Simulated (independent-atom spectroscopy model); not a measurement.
Calculated: specular X-ray reflectivity by Parratt recursion with Névot-Croce roughness and Henke factors; no beam divergence or background; θ is the grazing angle of incidence, not 2θ. Photon energy 8047.8 eV (λ = 1.5406 Å).

**Question.** A film of Ir lies on Si (density 2.33 g/cm³, roughness 0.99 nm). What thickness, density and surface roughness give this curve?

(θ (°), log₁₀ R): (0.090, -0.01), (0.130, -0.02), (0.170, -0.03), (0.210, -0.03), (0.250, -0.04), (0.290, -0.05), (0.330, -0.06), (0.370, -0.07), (0.410, -0.08), (0.450, -0.10), (0.490, -0.12), (0.530, -0.16), (0.570, -0.25), (0.610, -0.53), (0.650, -0.73), (0.690, -1.17), (0.730, -1.12), (0.770, -1.36), (0.810, -1.74), (0.850, -1.53), (0.890, -1.72), (0.930, -2.18), (0.970, -1.99), (1.010, -1.97), (1.050, -2.33), (1.090, -2.54), (1.130, -2.33), (1.170, -2.41), (1.210, -2.76), (1.250, -2.84), (1.290, -2.70), (1.330, -2.79), (1.370, -3.08), (1.410, -3.16), (1.450, -3.06), (1.490, -3.14), (1.530, -3.37), (1.570, -3.47), (1.610, -3.41), (1.650, -3.47), (1.690, -3.65), (1.730, -3.77), (1.770, -3.76), (1.810, -3.79), (1.850, -3.93), (1.890, -4.06), (1.930, -4.08), (1.970, -4.12), (2.010, -4.22), (2.050, -4.34)

**Answer.** The curve was made with thickness 24.6 nm, density 22.21 g/cm³ and roughness 0.53 nm. In a fit the fringe spacing fixes the thickness, the fringe contrast, and the critical angle where the film's is the higher one, the density, and the decay at high angle the roughness. Three successive clear minima on this grid, from 1.25° to 1.57°, give λ/(2Δsin θ) ≈ 28 nm without a refraction correction.
